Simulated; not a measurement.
Input file for the program:

Input:
```yaml
crystal:
  lattice:
    - [0.0, 2.8327042683, 2.8327042683]
    - [2.8327042683, 0.0, 2.8327042683]
    - [2.8327042683, 2.8327042683, 0.0]
  atoms:
    - { symbol: Ga, position: [0.0, 0.0, 0.0] }
    - { symbol: As, position: [0.75, 0.75, 0.75] }
kpoints:
  mp_grid: { grid: [9, 9, 9] }
  band_path:
    path:
      - [[0.0, 0.0, 0.0], [0.5, 0.0, 0.5], [0.625, 0.25, 0.625]]  # Γ-X-U
      - [[0.375, 0.375, 0.75], [0.0, 0.0, 0.0], [0.5, 0.5, 0.5], [0.5, 0.25, 0.75], [0.5, 0.0, 0.5]]  # K-Γ-L-W-X
      - [VBM, CBM]
    npoints: 18
hamiltonian:
  xc: r2scan
  pseudopotentials: { paw: { folder: ./paw }, kind: paw }
scf:
  n_extra_bands: 8
  convergence: { dr2_threshold: 0.0000000001 }
  occupations: { method: fixed }
checkpoint: { write: static.run }
output:
  forces: true
  stress: true
  eigenvalues: true
  cutoff_correction: 700 eV
  dos:
    e_range: [-15.0, 12.0]
    de: 0.05
    nscf_kmesh: { grid: [13, 13, 13] }
    projected: { site_lists: { cell: [As, Ga] } }
```

Output (shortened):

```
Pseudopotential: Ga, paw, valence charge 13
Pseudopotential: As, paw, valence charge 15
Functional definition: r2SCAN
Crystal: 2 atoms, lattice volume = 45.460 Å³
Basis set: ecut = 500 eV, 1139 PW (Γ), exchange–correlation on 120×120×120 points (64 copies of the dense FFT grid, shifted against one another)
Bands: 22, of which v1, the nominal top of the filled ones, is band 14 counted from 1 (13 counted from 0)
Symmetry: 24 space group operations
Space group: F-43m (ITA 216), of the structure as read, at distance tolerance 3.6e-5 Å
k-points: 35 of 729 (time reversal used)
iter 1 solved again at ethr=2.01e-3 eV; its pass at ethr=3.10e-3 eV (dr2=5.64e-1 eV) is discarded
SCF iter   1: F=—  HF=-8655.770900 eV  |F-HF|=—  |Δ(HF+E_count)|=         —  Δρ=4.88e-2  dr2=5.64e-1  dr2_τ=5.45e-3  ethr=2.01e-3  ⟨swp⟩=1.0  Hψ=4234  notcnv=0  defer=118
preconditioner: auto → none
SCF iter   2: F=—  HF=-8655.768014 eV  |F-HF|=—  |Δ(HF+E_count)|=   2.89e-3  Δρ=2.14e-2  dr2=1.06e-1  dr2_τ=6.50e-4  ethr=2.01e-3  ⟨swp⟩=3.1  Hψ=1058  notcnv=0  defer=197
SCF iter   3: F=—  HF=-8655.782697 eV  |F-HF|=—  |Δ(HF+E_count)|=   1.47e-2  Δρ=7.24e-3  dr2=1.35e-2  dr2_τ=1.44e-4  ethr=3.78e-4  ⟨swp⟩=2.2  Hψ=1064  notcnv=0  defer=199
SCF iter   4: F=—  HF=-8655.772026 eV  |F-HF|=—  |Δ(HF+E_count)|=   1.07e-2  Δρ=7.85e-4  dr2=1.07e-4  dr2_τ=3.70e-6  ethr=4.81e-5  ⟨swp⟩=2.6  Hψ=1110  notcnv=0  defer=204
SCF iter   5: F=—  HF=-8655.772069 eV  |F-HF|=—  |Δ(HF+E_count)|=   4.23e-5  Δρ=3.02e-4  dr2=1.67e-5  dr2_τ=5.09e-7  ethr=3.82e-7  ⟨swp⟩=2.0  Hψ=1191  notcnv=0  defer=204
SCF iter   6: F=—  HF=-8655.772078 eV  |F-HF|=—  |Δ(HF+E_count)|=   9.92e-6  Δρ=5.59e-5  dr2=6.33e-7  dr2_τ=1.08e-8  ethr=5.95e-8  ⟨swp⟩=2.2  Hψ=1076  notcnv=0  defer=133
SCF iter   7: F=—  HF=-8655.772079 eV  |F-HF|=—  |Δ(HF+E_count)|=   9.28e-8  Δρ=8.35e-6  dr2=2.37e-8  dr2_τ=8.16e-10  ethr=2.26e-9  ⟨swp⟩=2.9  Hψ=1160  notcnv=0  defer=113
SCF iter   8: F=—  HF=-8655.772079 eV  |F-HF|=—  |Δ(HF+E_count)|=   7.80e-9  Δρ=1.56e-6  dr2=6.04e-10  dr2_τ=1.49e-11  ethr=8.47e-11  ⟨swp⟩=2.0  Hψ=784  notcnv=0  defer=113
SCF iter   9: F=-8655.772079 eV  HF=-8655.772079 eV  |F-HF|=2.55e-11  |Δ(HF+E_count)|=  6.37e-10  Δρ=3.21e-7  dr2=3.47e-11  dr2_τ=4.81e-13  ethr=1.00e-12  ⟨swp⟩=10.3  Hψ=4534  notcnv=0
SCF 1 converged in 9 iterations: F = -8655.772079 eV  dr2 = 3.47e-11
NSCF: frozen V_eff on 16 k-points
NSCF: frozen V_eff on 16 k-points
NSCF: frozen V_eff on 16 k-points
NSCF: frozen V_eff on 9 k-points
NSCF: frozen V_eff on 5 k-points
NSCF: frozen V_eff on 2 k-points
NSCF: frozen V_eff on 2 k-points
NSCF: frozen V_eff on 2 k-points
NSCF: frozen V_eff on 2 k-points
NSCF: frozen V_eff on 2 k-points
NSCF: frozen V_eff on 129 k-points
NSCF: frozen V_eff on 84 k-points
SCF converged after 9 iterations
Free energy (F): -8655.772079 eV
Harris-Foulkes:  -8655.772079 eV  (|F-HF|=2.55e-11)
Internal energy: -8655.772079 eV  (E = F + TS)
E sigma→0 (E₀):  -8655.772079 eV
Estimated correction to a cutoff of 700 eV: -0.001877 eV
Fermi energy:    7.592730 eV
--- Per-component energies (eV) ---
  E_band       = -340.478260
  E_kinetic    = 208.804823
  E_local      = -3670.015630  (includes V_loc(G=0)·N_el)
  E_nonlocal   = -484.159834
  E_hartree    = 2139.626395
  E_xc         = -123.550876
  E_vxc        = -135.920442  (∫ρ·V_xc dr)
  E_paw        = -4031.216146  (= ΣΔE_a)
  E_vpaw       = -545.566178  (= ΣTr[D̂ρ^β])
  E_aug_tail   = 0.000052  (compensation charges beyond the density's cutoff)
  E_vtau       = 7.126290  (kinetic-family band-sum trace: ∫τ·v_τ [+ j·A + Jᵃ·Aᵃ] dr)
  E_ewald      = -2693.150403
  E_core_change = -2.110460  (= ΣΔE_core)
  E_smearing   =  0.000000  (= −TS)
  E_closure    = 0.000000  (closes the sum)
  Σ components = -8655.772079   (vs F -8655.772079, Δ=0.00e0)
  [band-id]    e_kinetic+e_local+e_nonlocal+2·e_hartree+e_vxc+e_vpaw+e_augmentation_tail+e_vtau = -340.478128   (vs E_band -340.478260, Δ=1.32e-4)
--- Forces (eV/Å), atoms counted from 1 ---
  atom   1  Ga     0.00000000     0.00000000     0.00000000
  atom   2  As     0.00000000     0.00000000     0.00000000
  max |Σ_I F_I| component: 2.72e-17 eV/Å
--- Stress (GPa, compression-positive) ---
        0.003468       0.000000       0.000000
        0.000000       0.003468       0.000000
        0.000000       0.000000       0.003468
  P = ⅓ Tr σ = 0.0035 GPa (0.035 kbar)
--- Band table (eV; the first three rows and the last of 35) ---
  k-point 0: bands = ["-28.2131", "-28.2131", "-28.2131", "-28.2012", "-28.2012", "-7.6102", "-7.6102", "-7.6102", "-7.5232", "-7.5232", "-5.5658", "7.5927", "7.5927", "7.5927", "8.5622", "11.6446", "11.6446", "11.6446", "15.8339", "18.2569", "18.2569", "19.8996"]
  k-point 1: bands = ["-28.2131", "-28.2130", "-28.2130", "-28.2012", "-28.2012", "-7.6224", "-7.6072", "-7.6072", "-7.5233", "-7.5233", "-5.4144", "5.9462", "7.3978", "7.3978", "9.4966", "11.9371", "11.9371", "12.0234", "16.6088", "17.5089", "17.5089", "19.2517"]
  k-point 2: bands = ["-28.2130", "-28.2127", "-28.2127", "-28.2011", "-28.2011", "-7.6505", "-7.6001", "-7.6001", "-7.5231", "-7.5231", "-4.9857", "3.9003", "6.9985", "6.9985", "9.4892", "12.4541", "12.4541", "13.5575", "17.0977", "17.0977", "17.2903", "19.7023"]
  k-point 34: bands = ["-28.2130", "-28.2123", "-28.2112", "-28.2013", "-28.2005", "-7.7173", "-7.5762", "-7.5641", "-7.5344", "-7.5188", "-2.9938", "0.9075", "3.8707", "4.5094", "12.1709", "12.4816", "13.3287", "15.1034", "18.5442", "20.2376", "21.7841", "22.8024"]
```

Cost: very roughly 28 core-seconds on shared cores.

Symmetry was held in the r²SCAN relaxation. Spin–orbit coupling is left out wherever it is not named.

Potentials: the earlier of the program's two PAW sets. The files were generated under PBE; for other functionals the program regenerates the frozen cores, and for LDA and PBEsol the local potential too.

The program is a plane-wave DFT code.
